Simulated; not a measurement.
Rb₂ZnF₄:
```
Rb2ZnF4
1.0
   -2.06583     2.06583     6.83753
    2.06583    -2.06583     6.83753
    2.06583     2.06583    -6.83753
Rb Zn F
2 1 4
Direct
  0.35385   0.35385   0.00000
  0.64615   0.64615   0.00000
  0.00000   0.00000   0.00000
  0.14688   0.14688   0.00000
  0.85312   0.85312   0.00000
  0.50000   0.00000   0.50000
  0.00000   0.50000   0.50000
```

Relaxed with r²SCAN. Special points in fractions of this cell's reciprocal vectors: Γ (0.000, 0.000, 0.000); X (0.000, 0.000, 0.500); P (0.250, 0.250, 0.250); N (0.000, 0.500, 0.000); M (0.500, 0.500, -0.500); S (0.273, 0.727, -0.273); S0 (-0.273, 0.273, 0.273); R (-0.046, 0.046, 0.500); G (0.500, 0.500, -0.046).

### Question
List the band energies nearest the valence-band maximum at these points for r²SCAN with spin–orbit coupling in a plane-wave PAW code.

### Answer
In eV from the valence-band maximum; about four levels below and three above (degenerate sets whole), none deeper than 8.9 eV; points with the same levels are listed once.

| k | below | above |
|---|---|---|
| Γ | -1.27 -1.27 -1.24 -1.24 | 5.16 5.16 8.21 8.21 |
| X | -0.15 -0.15 0.00 0.00 | 7.93 7.93 8.50 8.50 |
| P | -0.15 -0.15 0.00 0.00 | 8.16 8.16 8.17 8.17 |
| N | -1.35 -1.35 -0.12 -0.12 | 8.11 8.11 8.16 8.16 |
| M | -1.29 -1.29 -1.29 -1.29 | 6.17 6.17 6.85 6.85 |
| S | -1.35 -1.35 -0.13 -0.13 | 8.08 8.08 8.23 8.23 |
| R | -0.16 -0.16 -0.04 -0.04 | 7.96 7.96 8.47 8.47 |

Space group I4/mmm. The first step of the workflow began from a Materials Project structure, measured or hypothetical; the Crystallography Open Database copy checked does not list it. Whether it is the stable phase at ambient conditions was not checked. Symmetry was held in the r²SCAN relaxation; whether a distortion lowers the energy is not shown.

Potentials: the later of the program's two PAW sets.
